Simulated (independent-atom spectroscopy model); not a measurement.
**X-ray reflectivity of Cu / C / Co / PbS / MgO**

Model calculation of the specular X-ray reflectivity by Parratt recursion with Névot-Croce roughness and Henke factors; no beam divergence or background; θ is the grazing angle of incidence, not 2θ. Photon energy 10000 eV; layers from the top.

| layer | density (g/cm³) | thickness (nm) | roughness of its top (nm) |
| --- | --- | --- | --- |
| Cu | 8.11 | 3.07 | 0.98 |
| C | 2.19 | 1.8 | 0.4 |
| Co | 7.67 | 5.56 | 0.6 |
| PbS | 6.78 | 5.04 | 0.41 |
| MgO | 3.58 | substrate | 0.28 |

| θ (°) | log₁₀ R |
| --- | --- |
| 0.1 | -0.04 |
| 0.15 | -0.06 |
| 0.2 | -0.10 |
| 0.25 | -0.21 |
| 0.3 | -0.53 |
| 0.35 | -1.58 |
| 0.4 | -2.38 |
| 0.45 | -1.91 |
| 0.5 | -1.86 |
| 0.55 | -1.75 |
| 0.6 | -1.75 |
| 0.65 | -1.92 |
| 0.7 | -2.26 |
| 0.75 | -2.59 |
| 0.8 | -2.61 |
| 0.85 | -2.58 |
| 0.9 | -2.69 |
| 0.95 | -2.94 |
| 1 | -3.28 |
| 1.05 | -3.58 |
| 1.1 | -3.67 |
| 1.15 | -3.69 |
| 1.2 | -3.79 |
| 1.25 | -4.07 |
| 1.3 | -4.57 |
| 1.35 | -4.68 |
| 1.4 | -4.27 |
| 1.45 | -4.11 |
| 1.5 | -4.17 |
| 1.55 | -4.45 |
| 1.6 | -5.01 |
| 1.65 | -5.72 |
| 1.7 | -5.33 |
| 1.75 | -5.19 |
| 1.8 | -5.42 |
| 1.85 | -6.07 |
| 1.9 | -5.95 |
| 1.95 | -5.43 |
| 2 | -5.28 |
| 2.05 | -5.38 |
| 2.1 | -5.78 |
| 2.15 | -7.00 |
| 2.2 | -6.40 |
| 2.25 | -5.82 |
| 2.3 | -5.70 |
| 2.35 | -5.84 |
| 2.4 | -6.27 |
| 2.45 | -6.90 |
| 2.5 | -6.49 |
| 2.55 | -6.20 |
| 2.6 | -6.21 |
| 2.65 | -6.52 |
| 2.7 | -7.46 |
| 2.75 | -7.43 |
| 2.8 | -6.64 |
| 2.85 | -6.43 |
| 2.9 | -6.48 |
| 2.95 | -6.79 |
| 3 | -7.54 |
| 3.05 | -8.47 |

The reflectivity stays below one half from 0.3° on. Away from its ends the grid shows 8 minima deeper than 0.02 in log₁₀ R, and log₁₀ R is -8.5 at 3.05°.
